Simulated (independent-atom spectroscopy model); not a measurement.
## Photoelectron survey of Sn

Material: Sn, density 7.31 g/cm³ (nominal value). Peak areas are calculated for a homogeneous solid (computed cross sections, dipole angular factors, TPP-2M paths, tabulated binding energies of the elements, no chemical shifts). The TPP-2M gap parameter is set to 0, which shortens the paths if the solid is an insulator. Listed are full shells bound by more than 14 eV, with kinetic energy above 150 eV and area above 1 % of the strongest (a doublet is listed only if both partners pass the cuts on binding and kinetic energy, and then whole if its stronger partner passes 1 %); Auger lines and the 2s levels of N, O and F are left out, and shallow levels are bands in real solids.

Conditions: photon energy 1486.7 eV, 54.7° between source and analyser.

```csv
binding energy (eV),assignment,relative intensity
23.9,Sn 4d5/2,14.5
24.9,Sn 4d3/2,10.1
83.6,Sn 4p,23.6
137.1,Sn 4s,6.9
484.9,Sn 3d5/2,100.0
493.2,Sn 3d3/2,68.7
714.6,Sn 3p3/2,53.7
756.5,Sn 3p1/2,25.2
884.7,Sn 3s,15.9
```
